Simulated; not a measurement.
GaAs:
```yaml
crystal:
  lattice:
    - [3.98872, 0.00000, 0.00000]
    - [-1.99436, 3.45433, 0.00000]
    - [0.00000, 0.00000, 6.57292]
  atoms:
    - { symbol: Ga, position: [0.33333, 0.66667, 0.00000] }
    - { symbol: Ga, position: [0.66667, 0.33333, 0.50000] }
    - { symbol: As, position: [0.33333, 0.66667, 0.37400] }
    - { symbol: As, position: [0.66667, 0.33333, 0.87400] }
```

This is the PBEsol-relaxed structure. Cartesian axes are those of the cell as given.

Problem. All from PBEsol in a plane-wave PAW code, unless another level is named. Give the HSE06 gap on the PBEsol cell.

Solution. 1.40 eV.

Problem. And the hole effective mass, band 2 of 2 at the edge?

Solution. 0.028 along x, 0.81 along z (mₑ).

Problem. Next, the valence-band maximum?

Solution. at Γ.

Space group P6_3mc (wurtzite). The first step of the workflow began from a Materials Project structure, measured or hypothetical; the Crystallography Open Database copy checked does not list it. It is not the phase usual at ambient conditions (space group No. 216). The cell was relaxed with PBEsol under the symmetry of its start; its stability against distortions is not shown here. Spin–orbit coupling is left out wherever it is not named.

Potentials: the earlier of the program's two PAW sets. The files were generated under PBE; for other functionals the program regenerates the frozen cores, and for LDA and PBEsol the local potential too.
